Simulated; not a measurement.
## Property card for AlRu$_{2}$C

AlRu$_{2}$C:
```
CELL_PARAMETERS angstrom
      2.86306     0.00000     0.00000
     -1.43153     2.47948     0.00000
      0.00000     0.00000    13.33089
ATOMIC_POSITIONS crystal
  Al 0.66667 0.33333 0.25000
  Al 0.33333 0.66667 0.75000
  Ru 0.33333 0.66667 0.40437
  Ru 0.66667 0.33333 0.59563
  Ru 0.66667 0.33333 0.90437
  Ru 0.33333 0.66667 0.09563
  C  0.00000 0.00000 0.50000
  C  0.00000 0.00000 0.00000
```

Space group P6_3/mmc (No. 194); conventional cell a = b = 2.863 Å, c = 13.331 Å, α = β = 90.00°, γ = 120.00°.

Method: PBEsol (plane waves, PAW). The cell and atoms are relaxed at this level. Other levels are named where they apply.

### Cell and energy

- Volume per atom: 11.83 Å³
- Density: 8.46 g/cm³
- Formation energy from the elements (no fitted shifts): 37 meV/atom

### Electronic structure

- Electronic character: metallic (no gap)
- Density of states at the Fermi level: 0.69 states/eV per atom (mean over ±0.08 eV)

### Mechanics

- Elastic constants (relaxed ions, GPa): C11 = 307, C12 = 150, C13 = 197, C33 = 452, C44 = 70.1
- Mechanical stability: stable (all eigenvalues of C positive)
- Hill bulk and shear moduli: 232 and 77.7 GPa
- Young's modulus: 210 GPa
- Poisson's ratio: 0.35
- Debye temperature from the elastic constants: 445 K

### Phonons

- Highest zone-centre frequency = 622 cm⁻¹
- Zone-centre stability = no imaginary mode at Γ

The start of the workflow was typed in or built on a structure type; neither database checked (COD, Materials Project) lists it. Its standing as an ambient phase is unchecked. The PBEsol relaxation kept the symmetry of its start. No spin polarisation was allowed. As this level gives no gap, shear constants depend on the k-mesh and smearing (Fermi–Dirac, 0.1 eV here). As this level gives no gap, phonon frequencies hold no LO–TO term and depend on the k-mesh and smearing (Fermi–Dirac, 0.1 eV here). On the denser mesh and wider smearing of the elastic run this cell carries a stress of 0.4 GPa. The references are the lowest solids computed at this level, not always the standard phases. Spin–orbit coupling is left out wherever it is not named.

Potentials: the earlier of the program's two PAW sets. The files were generated under PBE; for other functionals the program regenerates the frozen cores, and for LDA and PBEsol the local potential too.
